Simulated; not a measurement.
Input file for the program:

Input:
```yaml
crystal:
  lattice:
    - [3.3988536026, 0.0, 0.0]
    - [-1.6994268013, 2.9434935636, 0.0]
    - [0.0, 0.0, 7.6726410644]
  atoms:
    - { symbol: Be, position: [0.4996466, 0.0, 0.3333333333] }
    - { symbol: Be, position: [0.0, 0.4996466, 0.6666666667] }
    - { symbol: Be, position: [0.5003534, 0.5003534, 0.0] }
    - { symbol: S, position: [0.499861639, 0.0, 0.8333333333] }
    - { symbol: S, position: [0.0, 0.499861639, 0.1666666667] }
    - { symbol: S, position: [0.500138361, 0.500138361, 0.5] }
kpoints:
  mp_grid: { grid: [9, 9, 4] }
basis: { xc_grid: 2 }
hamiltonian:
  xc: lda
  pseudopotentials: { paw: { folder: ./paw }, kind: paw }
scf:
  occupations: { method: gaussian, width: 0.01 }
relax:
  f_tol: 0.002
  max_steps: 60
  cell: { stress_tol: 0.015 }
output: { eigenvalues: true }
```

Output (shortened):

```
Pseudopotential: Be, paw, valence charge 2
Pseudopotential: S, paw, valence charge 6
Functional definition: SPW92
Crystal: 6 atoms, lattice volume = 76.761 Å³
Basis set: ecut = 420 eV, 1477 PW (Γ), exchange–correlation on 48×48×108 points (8 copies of the dense FFT grid, shifted against one another)
Bands: 18, of which v1, the nominal top of the filled ones, is band 12 counted from 1 (11 counted from 0)
Symmetry: 6 space group operations
Space group: P3121 (ITA 152), of the structure as read, at distance tolerance 4.2e-5 Å
k-points: 43 of 324 (time reversal used)
SCF iter   1: F=—  HF=-2878.664019 eV  |F-HF|=—  |Δ(HF+E_count)|=         —  Δρ=4.27e-2  dr2=1.17e0  ethr=3.10e-3  ⟨swp⟩=8.7  Hψ=5702  notcnv=0
preconditioner: auto → none
SCF iter   2: F=—  HF=-2878.339082 eV  |F-HF|=—  |Δ(HF+E_count)|=   3.25e-1  Δρ=1.90e-2  dr2=1.91e-1  ethr=3.10e-3  ⟨swp⟩=3.0  Hψ=1800  notcnv=0  defer=69
SCF iter   3: F=—  HF=-2878.294585 eV  |F-HF|=—  |Δ(HF+E_count)|=   4.45e-2  Δρ=4.32e-3  dr2=2.13e-2  ethr=7.97e-4  ⟨swp⟩=3.0  Hψ=1404  notcnv=0  defer=70
SCF iter   4: F=—  HF=-2878.287729 eV  |F-HF|=—  |Δ(HF+E_count)|=   6.86e-3  Δρ=7.91e-4  dr2=3.91e-4  ethr=8.88e-5  ⟨swp⟩=2.0  Hψ=1284  notcnv=0  defer=70
SCF iter   5: F=—  HF=-2878.287737 eV  |F-HF|=—  |Δ(HF+E_count)|=   8.13e-6  Δρ=1.84e-4  dr2=3.17e-5  ethr=1.63e-6  ⟨swp⟩=2.0  Hψ=1279  notcnv=0  defer=70
SCF iter   6: F=—  HF=-2878.287726 eV  |F-HF|=—  |Δ(HF+E_count)|=   1.15e-5  Δρ=1.67e-5  dr2=2.94e-7  ethr=1.32e-7  ⟨swp⟩=2.0  Hψ=1206  notcnv=0  defer=70
SCF iter   7: F=-2878.287726 eV  HF=-2878.287726 eV  |F-HF|=4.49e-9  |Δ(HF+E_count)|=   4.65e-8  Δρ=2.65e-6  dr2=6.27e-9  ethr=4.17e-10  ⟨swp⟩=11.2  Hψ=4261  notcnv=0
SCF 1 converged in 7 iterations: F = -2878.287726 eV  dr2 = 6.27e-9
relax step   1: F+E_penalty+E_count = -2878.28772579 eV  Δ(F+E_penalty+E_count) = +0.000e0 eV  max|allowed force component| = 3.899e-3 eV/Å  Δτ_max = 0.0000 Å  P = -0.005 GPa  Ω = 76.761 Å³  (7 SCF iters, dr2 threshold 1.00e-7 eV, accepted)
Crystal: 6 atoms, lattice volume = 76.758 Å³
Basis set: ecut = 420 eV, 1489 PW (Γ), exchange–correlation on 48×48×108 points (8 copies of the dense FFT grid, shifted against one another)
iter 1 solved again at ethr=9.74e-10 eV; its pass at ethr=3.10e-3 eV (dr2=2.34e-7 eV) is discarded
SCF iter   1: F=—  HF=-2878.287732 eV  |F-HF|=—  |Δ(HF+E_count)|=         —  Δρ=2.84e-5  dr2=3.46e-7  ethr=9.74e-10  ⟨swp⟩=3.0  Hψ=5558  notcnv=0
preconditioner: auto → none
SCF iter   2: F=—  HF=-2878.287732 eV  |F-HF|=—  |Δ(HF+E_count)|=   5.97e-8  Δρ=1.22e-5  dr2=5.15e-8  ethr=9.74e-10  ⟨swp⟩=2.2  Hψ=1291  notcnv=0
SCF iter   3: F=—  HF=-2878.287732 eV  |F-HF|=—  |Δ(HF+E_count)|=   1.79e-9  Δρ=2.19e-6  dr2=2.18e-9  ethr=2.14e-10  ⟨swp⟩=2.0  Hψ=1285  notcnv=0
SCF iter   4: F=-2878.287732 eV  HF=-2878.287732 eV  |F-HF|=4.82e-11  |Δ(HF+E_count)|=  1.73e-10  Δρ=4.66e-7  dr2=1.30e-10  ethr=3.96e-12  ⟨swp⟩=5.2  Hψ=2890  notcnv=0
SCF 2 converged in 4 iterations: F = -2878.287732 eV  dr2 = 1.30e-10
relax step   2: F+E_penalty+E_count = -2878.28773210 eV  Δ(F+E_penalty+E_count) = -6.306e-6 eV  max|allowed force component| = 2.460e-3 eV/Å  Δτ_max = 0.0005 Å  P = -0.001 GPa  Ω = 76.758 Å³  energy of the carried Pulay correction = +6.307e-7 eV  (4 SCF …
Crystal: 6 atoms, lattice volume = 76.758 Å³
iter 1 solved again at ethr=2.03e-9 eV; its pass at ethr=3.10e-3 eV (dr2=4.88e-7 eV) is discarded
SCF iter   1: F=—  HF=-2878.287735 eV  |F-HF|=—  |Δ(HF+E_count)|=         —  Δρ=3.79e-5  dr2=8.65e-7  ethr=2.03e-9  ⟨swp⟩=3.0  Hψ=5537  notcnv=0
preconditioner: auto → none
SCF iter   2: F=—  HF=-2878.287734 eV  |F-HF|=—  |Δ(HF+E_count)|=   2.32e-7  Δρ=1.47e-5  dr2=8.32e-8  ethr=2.03e-9  ⟨swp⟩=3.0  Hψ=1256  notcnv=0
SCF iter   3: F=—  HF=-2878.287734 eV  |F-HF|=—  |Δ(HF+E_count)|=   2.13e-9  Δρ=3.53e-6  dr2=4.21e-9  ethr=3.47e-10  ⟨swp⟩=2.1  Hψ=1293  notcnv=0
SCF iter   4: F=-2878.287734 eV  HF=-2878.287734 eV  |F-HF|=4.46e-11  |Δ(HF+E_count)|=   1.93e-9  Δρ=5.89e-7  dr2=2.06e-10  ethr=1.58e-12  ⟨swp⟩=5.9  Hψ=2992  notcnv=0
SCF 3 converged in 4 iterations: F = -2878.287734 eV  dr2 = 2.06e-10
relax step   3: F+E_penalty+E_count = -2878.28773440 eV  Δ(F+E_penalty+E_count) = -2.307e-6 eV  max|allowed force component| = 8.101e-4 eV/Å  Δτ_max = 0.0007 Å  P = -0.001 GPa  Ω = 76.758 Å³  energy of the carried Pulay correction = +5.675e-7 eV  (4 SCF …
Crystal: 6 atoms, lattice volume = 76.758 Å³
iter 1 solved again at ethr=4.24e-6 eV; its pass at ethr=3.10e-3 eV (dr2=1.02e-3 eV) is discarded
SCF iter   1: F=—  HF=-2878.287732 eV  |F-HF|=—  |Δ(HF+E_count)|=         —  Δρ=4.20e-6  dr2=1.06e-8  ethr=4.24e-6  ⟨swp⟩=3.4  Hψ=7953  notcnv=0
preconditioner: auto → none
SCF iter   2: F=—  HF=-2878.287732 eV  |F-HF|=—  |Δ(HF+E_count)|=   4.23e-7  Δρ=2.57e-6  dr2=4.47e-9  ethr=4.40e-11  ⟨swp⟩=4.5  Hψ=2198  notcnv=0
SCF iter   3: F=—  HF=-2878.287732 eV  |F-HF|=—  |Δ(HF+E_count)|=   1.14e-9  Δρ=1.54e-6  dr2=1.40e-9  ethr=1.86e-11  ⟨swp⟩=1.5  Hψ=937  notcnv=0
SCF iter   4: F=—  HF=-2878.287732 eV  |F-HF|=—  |Δ(HF+E_count)|=  2.49e-10  Δρ=1.08e-6  dr2=6.69e-10  ethr=5.83e-12  ⟨swp⟩=1.0  Hψ=774  notcnv=0
SCF iter   5: F=—  HF=-2878.287732 eV  |F-HF|=—  |Δ(HF+E_count)|=  2.01e-10  Δρ=1.24e-7  dr2=7.00e-12  ethr=2.79e-12  ⟨swp⟩=2.1  Hψ=1298  notcnv=0
SCF iter   6: F=-2878.287732 eV  HF=-2878.287732 eV  |F-HF|=4.55e-13  |Δ(HF+E_count)|=  4.55e-13  Δρ=6.00e-8  dr2=2.10e-12  ethr=1.00e-12  ⟨swp⟩=5.9  Hψ=3028  notcnv=0
SCF 4 converged in 6 iterations: F = -2878.287732 eV  dr2 = 2.10e-12
relax step   4: F+E_penalty+E_count = -2878.28773189 eV  Δ(F+E_penalty+E_count) = +2.517e-6 eV  max|allowed force component| = 8.105e-4 eV/Å  Δτ_max = 0.0000 Å  P = -0.001 GPa  Ω = 76.758 Å³  stress off target by 8.92e-3 GPa  SCF on the basis re-selected at …
basis re-selected at this cell: Δ(F+E_penalty+E_count) = +2.517e-6 eV, ΔP = +0.000 GPa vs the last step
the relaxation is at rest under the 6 symmetry operations that the run kept from its start: a minimum is not shown …
SCF converged after 6 iterations
Free energy (F): -2878.287732 eV
Harris-Foulkes:  -2878.287732 eV  (|F-HF|=4.55e-13)
Internal energy: -2878.287732 eV  (E = F + TS)
E sigma→0 (E₀):  -2878.287732 eV
Fermi energy:    8.356825 eV
--- Per-component energies (eV) ---
  E_band       = 32.026148
  E_kinetic    = 385.431260
  E_local      = -295.232489  (includes V_loc(G=0)·N_el)
  E_nonlocal   = 118.562746
  E_hartree    = 86.728198
  E_xc         = -327.790616
  E_vxc        = -314.566674  (∫ρ·V_xc dr)
  E_paw        = -1894.148942  (= ΣΔE_a)
  E_vpaw       = -35.625101  (= ΣTr[D̂ρ^β])
  E_aug_tail   = -0.000002  (compensation charges beyond the density's cutoff)
  E_ewald      = -952.388340
  E_core_change = 0.550454  (= ΣΔE_core)
  E_smearing   =  0.000000  (= −TS)
  E_closure    = 0.000000  (closes the sum)
  Σ components = -2878.287732   (vs F -2878.287732, Δ=0.00e0)
  [band-id]    e_kinetic+e_local+e_nonlocal+2·e_hartree+e_vxc+e_vpaw+e_augmentation_tail = 32.026135   (vs E_band 32.026148, Δ=-1.32e-5)
--- Forces (eV/Å), atoms counted from 1 ---
  atom   1  Be     0.00024260     0.00000000     0.00000000
  atom   2  Be    -0.00012130     0.00021010     0.00000000
  atom   3  Be    -0.00012130    -0.00021010     0.00000000
  atom   4  S     -0.00081051     0.00000000     0.00000000
  atom   5  S      0.00040525    -0.00070192     0.00000000
  atom   6  S      0.00040525     0.00070192     0.00000000
  max |Σ_I F_I| component: 6.61e-18 eV/Å
--- Stress (GPa, compression-positive) ---
       -0.006343       0.000000       0.000000
        0.000000      -0.006343       0.000000
        0.000000       0.000000       0.008924
  P = ⅓ Tr σ = -0.0013 GPa (-0.013 kbar)
--- Band table (eV; the first three rows and the last of 43) ---
  k-point 0: bands = ["-7.7317", "-6.1174", "-6.1174", "2.0703", "2.0703", "4.2305", "5.8394", "5.8394", "6.3664", "6.3664", "6.7456", "7.0926", "10.9850", "10.9850", "12.0757", "12.7892", "12.7892", "14.2046"]
  k-point 1: bands = ["-7.6192", "-6.7667", "-5.4965", "0.8618", "3.6235", "4.3448", "5.2021", "6.3164", "6.4276", "6.4601", "6.5411", "6.6988", "10.5762", "11.6180", "12.2532", "12.2623", "13.7128", "13.7252"]
  k-point 2: bands = ["-7.2888", "-7.2888", "-5.2140", "0.3766", "4.6791", "4.6791", "5.2241", "5.2241", "6.3025", "6.5852", "6.5852", "6.6841", "10.4376", "12.1170", "12.2329", "12.2329", "13.1615", "14.1322"]
  k-point 42: bands = ["-5.6079", "-4.9146", "-4.9146", "0.7558", "1.4230", "1.4230", "2.4165", "2.4165", "3.6768", "3.6768", "4.2936", "5.7317", "11.4576", "11.9767", "12.9938", "12.9938", "13.2045", "13.2045"]
--- Relaxed structure (3 steps of the walk, 3 accepted, 1 SCFs on fresh bases) ---
  F+E_penalty+E_count = -2878.28773189 eV   max|allowed force component| = 8.105e-4 eV/Å   (the final SCF, on the basis selected at the relaxed cell)
  cell:  # Å, volume = 76.7583 Å³
    - [3.398860025082889, 0.0, 0.0]
    - [-1.6994300125414445, 2.9434991256291965, 0.0]
    - [0.0, 0.0, 7.672344220118233]
  atoms:
    - { symbol: Be, position: [0.4999867343502832, 0.0, 0.3333333333333333] }
    - { symbol: Be, position: [-2.7755575615628914e-17, 0.4999867343502831, 0.6666666666666666] }
    - { symbol: Be, position: [0.5000132656497167, 0.5000132656497167, 0.0] }
    - { symbol: S, position: [0.500041886839029, 0.0, 0.8333333333333334] }
    - { symbol: S, position: [0.0, 0.500041886839029, 0.16666666666666663] }
    - { symbol: S, position: [0.49995811316097094, 0.49995811316097094, 0.5] }
```

Cost: very roughly 18 core-seconds on shared cores.

Space group of the relaxed cell: P6_422 at a looser tolerance than the log's, which gives P3121 for the slightly distorted start. The start of the workflow was typed in or built on a structure type; neither database checked (COD, Materials Project) lists it. COD files the formula under space group No. 216. Whether it is the stable phase at ambient conditions was not checked. The LDA relaxation kept the symmetry of its start; whether a distortion lowers the energy is not shown.

Potentials: the earlier of the program's two PAW sets. The files were generated under PBE; for other functionals the program regenerates the frozen cores, and for LDA and PBEsol the local potential too.

The program is a plane-wave DFT code.
